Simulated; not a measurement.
Q: ScBi (rock salt, Fm-3m) is relaxed with DFT-LDA with PAW potentials. What lattice parameters of the conventional cell result?

A: a = 5.874 Å.

The first step of the workflow began from a Materials Project structure, measured or hypothetical; the Crystallography Open Database copy checked does not list it. With Sc and Bi taken as one species the cell has the higher symmetry Pm-3m, so it may be an ordered model of a mixed-site phase. Its standing as an ambient phase is unchecked. Symmetry was held in the LDA relaxation; of distortions, only those at the zone centre were tested. The run is not spin-polarised. Spin–orbit coupling is left out wherever it is not named.

Potentials: the later of the program's two PAW sets.
